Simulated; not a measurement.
SrO in space group P6_3/mmc (No. 194; Sr on 2d, O on 2c) under volume change, plane-wave PAW HSE06, shape and atoms relaxed at each volume.

```
V (Å³/atom)  E − E(relaxed) (meV/atom)  P (GPa)  gap on the k-mesh (eV)
-----------  -------------------------  -------  ----------------------
18.395                            45.1     8.62                    4.35
19.001                            18.9     5.28                    4.26
19.608                             4.5     2.43                    4.14
20.214                             0.0     0.00                    4.02
20.821                               …        …                       …
21.427                            15.2    -3.82                    3.80
22.034                               …        …                       …
```

Problem. Complete the blanks.

Solution. 
- 20.821, E − E(relaxed) (meV/atom): 4.0
- 20.821, P (GPa): -2.06
- 20.821, gap on the k-mesh (eV): 3.91
- 22.034, E − E(relaxed) (meV/atom): 32.6
- 22.034, P (GPa): -5.32
- 22.034, gap on the k-mesh (eV): 3.69

Problem. What does a third-order Birch–Murnaghan fit give for V₀, B₀ and B′?

Solution. V₀ = 20.22 Å³/atom, B₀ = 74.4 GPa, B′ = 4.3.

Problem. How does the gap respond to pressure near equilibrium?

Solution. dE_g/d ln V ≈ -3.7 eV, so dE_g/dP = −(dE_g/d ln V)/B₀ ≈ 50 meV/GPa (for the gap sampled on this mesh).

The first step of the workflow began from a Materials Project structure, measured or hypothetical; the Crystallography Open Database copy checked does not list it. It is not the phase usual at ambient conditions (space group No. 225). Symmetry was held in the HSE06 relaxation; whether a distortion lowers the energy is not shown. Scalar-relativistic: spin–orbit coupling is off unless named, which matters more the heavier the elements.

Potentials: the later of the program's two PAW sets.
